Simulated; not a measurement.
According to DFT-PBE with PAW potentials, WSe2 in the CdI2 type structure (P-3m1) relaxes to a = 3.296 Å, c = 7.377 Å. W has 6 nearest neighbours from 2.57 Å (octahedral); Se has 3 nearest neighbours from 2.57 Å (trigonal pyramidal). Against the elements it lies at -30 kJ/mol of atoms, with no fitted shifts.

Electronic character: metallic (no gap).

A made-up cell: these elements were put on the sites of a structure type; the Crystallography Open Database copy checked does not list it. It is not the phase usual at ambient conditions (space group No. 194). Symmetry was held in the PBE relaxation; its stability against distortions is not shown here. The run is not spin-polarised. A crystal of weakly bound layers computed without a dispersion correction: the cell and the soft elastic constants depend strongly on that. The references are the lowest solids computed at this level, not always the standard phases. Spin–orbit coupling is left out wherever it is not named.

Potentials: the later of the program's two PAW sets.
